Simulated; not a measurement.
**How far is this Si2Ni from the hull?**

These are results of an electronic-structure code, DFT PBE, scalar-relativistic, plane waves, PAW, not measurements. Settings: cutoff 420 eV, Γ-centred meshes spaced at most about 0.3 Å⁻¹, and about 0.25 Å⁻¹ or finer for metals (2π included), Gaussian smearing. No spin polarisation.

The zero of energy is the elements' standard structures at the same level; no fitted shifts are applied.

All energies are static (0 K, no zero-point motion).

The competitors are the elements and 6 reference phases of this chemical system (from databases or known types: Si2Ni, Si2Ni3, Si3Ni, SiNi, SiNi2, SiNi3), relaxed at the same level; some compounds that the Crystallography Open Database lists (Si12Ni31) aren't among them, so the margin is a lower bound.

The candidate was reached from: random cell.

```
Si Ni
1.0
     4.66660    0.00000    0.00000
    -2.33330    4.04139    0.00000
     0.00000    0.00000    6.55358
Si Ni
4 2
Cartesian
  2.3333 0.0000 0.0000
  -1.1666 2.0207 0.0000
  1.1666 2.0207 0.0000
  0.0000 0.0000 3.2768
  0.0000 0.0000 5.3914
  0.0000 0.0000 1.1622
```

Q: Where does it stand against these competitors?

A: Not the lowest form: another structure of the same formula lies lower. Its formation energy is 0.538 eV/atom. The lowest competing phase at this composition is this:

```
phase      space group             source  share of atoms  ΔE_f (eV/atom)
Si2Ni  Fm-3m (No. 225)  Materials Project          1.0000          -0.355
```

The candidate lies 0.89 eV/atom above this phase. Its margin to the true hull is at least that. The candidate matches no cell in the subsets of the Crystallography Open Database and the Materials Project at hand. A phase this far over the hull is unlikely to be made. It holds Si–Si nets (shortest 2.33 Å).
